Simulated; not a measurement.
YNi₂P₂:
Space group I4/mmm (No. 139); a = b = 3.828 Å, c = 9.305 Å, α = β = γ = 90.00°

| atom | site | symmetry | x | y | z |
|---|---|---|---|---|---|
| P | 4e | 4mm | 0.0000 | 0.0000 | 0.3764 |
| Ni | 4d | -4m2 | 0.0000 | 0.5000 | 0.2500 |
| Y | 2a | 4/mmm | 0.0000 | 0.0000 | 0.0000 |
(The calculation used a cell of 5 atoms; values per cell refer to that cell.)

Relaxed at zero pressure with the unnamed program at the PBEsol level (PAW).

The volume is lowered by 6 % and shape and atoms relax at that volume. What pressure results, and how do the axes share the change?

11.6 GPa; a -2.2 %, b -2.2 %, c -1.8 %; the energy rises by 28 meV/atom.

Give the new structure.


Space group I4/mmm (No. 139); a = b = 3.7447 Å, c = 9.1416 Å, α = β = γ = 90.00°

```json
[
 {"atom": "P", "site": "4e", "symmetry": "4mm", "x": "0.0000", "y": "0.0000", "z": "0.3781"},
 {"atom": "Ni", "site": "4d", "symmetry": "-4m2", "x": "0.0000", "y": "0.5000", "z": "0.2500"},
 {"atom": "Y", "site": "2a", "symmetry": "4/mmm", "x": "0.0000", "y": "0.0000", "z": "0.0000"}
]
```

The phase is kept; no other phase was compared at this pressure.

The workflow started from an entry of the Crystallography Open Database (COD). Its standing as an ambient phase is unchecked. The PBEsol relaxation kept the symmetry of its start; whether a distortion lowers the energy is not shown. The workflow began spin-polarised and lost its moments.

Potentials: the later of the program's two PAW sets.
